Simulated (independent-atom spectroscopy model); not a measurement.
# X-ray reflectivity of SnO₂ / Al₂O₃

Model calculation of the specular X-ray reflectivity by Parratt recursion with Névot-Croce roughness and Henke factors; no beam divergence or background; θ is the grazing angle of incidence, not 2θ. Photon energy 17479.3 eV; layers from the top.

```csv
layer,density (g/cm³),thickness (nm),roughness of its top (nm)
SnO₂,6.74,1.98,0.66
Al₂O₃,3.95,substrate,0.28
```

| θ (°) | log₁₀ R |
| --- | --- |
| 0.1 | -0.01 |
| 0.15 | -0.83 |
| 0.2 | -1.51 |
| 0.25 | -1.91 |
| 0.3 | -2.22 |
| 0.35 | -2.48 |
| 0.4 | -2.73 |
| 0.45 | -2.96 |
| 0.5 | -3.19 |
| 0.55 | -3.43 |
| 0.6 | -3.67 |
| 0.65 | -3.93 |
| 0.7 | -4.20 |
| 0.75 | -4.50 |
| 0.8 | -4.82 |
| 0.85 | -5.18 |
| 0.9 | -5.57 |
| 0.95 | -5.96 |
| 1 | -6.22 |
| 1.05 | -6.27 |
| 1.1 | -6.23 |
| 1.15 | -6.20 |
| 1.2 | -6.20 |
| 1.25 | -6.23 |
| 1.3 | -6.29 |
| 1.35 | -6.37 |
| 1.4 | -6.47 |
| 1.45 | -6.58 |
| 1.5 | -6.69 |
| 1.55 | -6.80 |
| 1.6 | -6.92 |
| 1.65 | -7.04 |
| 1.7 | -7.16 |
| 1.75 | -7.27 |
| 1.8 | -7.38 |
| 1.85 | -7.49 |
| 1.9 | -7.60 |
| 1.95 | -7.71 |
| 2 | -7.81 |
| 2.05 | -7.92 |
| 2.1 | -8.03 |
| 2.15 | -8.14 |
| 2.2 | -8.25 |
| 2.25 | -8.36 |
| 2.3 | -8.48 |
| 2.35 | -8.59 |
| 2.4 | -8.70 |
| 2.45 | -8.82 |
| 2.5 | -8.93 |

The reflectivity stays below one half from 0.15° on. Away from its ends the grid shows 1 minimum deeper than 0.02 in log₁₀ R, and log₁₀ R is -8.9 at 2.5°.
